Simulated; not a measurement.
CsPbF$_{3}$ (cubic perovskite)

```
CsPbF3
1.0
    4.83343     0.00000     0.00000
    0.00000     4.83343     0.00000
    0.00000     0.00000     4.83343
Cs Pb F
1 1 3
Direct
  0.50000   0.50000   0.50000
  0.00000   0.00000   0.00000
  0.00000   0.50000   0.00000
  0.50000   0.00000   0.00000
  0.00000   0.00000   0.50000
```

In this cell atom 1 (Cs, nearest neighbour F at 3.418 Å; its periodic images, 4.8 Å or more away, move with it) is moved by s along Cartesian x, unit vector (1.000, 0.000, 0.000); all other atoms and the cell stay fixed.

All values below come from r2SCAN (plane waves to 500 eV, PAW, scalar-relativistic). k mesh 6×6×6 (Γ-centred), Fermi-Dirac smearing 0.05 eV. Energies are smeared free energies. F∥ is the force on the atom along that direction. CsPbF3 was relaxed with its symmetry unable to fall. Spin-orbit coupling is left out, though Pb is heavy. ΔE is measured from the undisplaced structure.

What ΔE (meV/cell) and F∥ (eV/Å) does the calculation give at s (Å) = -1.030, -0.618, 0.206, 0.618, 0.824?


```csv
s (Å),ΔE (meV/cell),F∥ (eV/Å)
-1.030,524,1.312
-0.618,148,0.564
0.206,14,-0.136
0.618,148,-0.564
0.824,297,-0.901
```

(For displaced atoms, the force is minus the slope of the energy, and its curvature is a force constant, which sets phonon frequencies.)
